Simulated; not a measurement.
KMgF₃ (cubic perovskite), relaxed and computed with several functionals (plane waves, PAW). Much of their spread follows the volume that each gives.

| functional | V (Å³/atom) | K_Hill (GPa) |
|---|---|---|
| r²SCAN | 12.62 | 78.1 |
| PBEsol | 12.72 | ? |
| PBE | 13.33 | 66.2 |
| LDA | 11.94 | 86.3 |

Q: Fit a straight line to ln K against ln V and predict the withheld value.

A: Least squares on the 3 shown rows: ln K = -2.41 × ln V + (10.446), with a scatter of 2 %. For PBEsol this gives 75.0. The run itself gave 72.3, outside the scatter: the line misses something about this case.

All cells were relaxed under the symmetry of their starts (and spin orders); stability against distortions was not tested throughout.

Potentials: the later of the program's two PAW sets.

The program is a plane-wave DFT code.
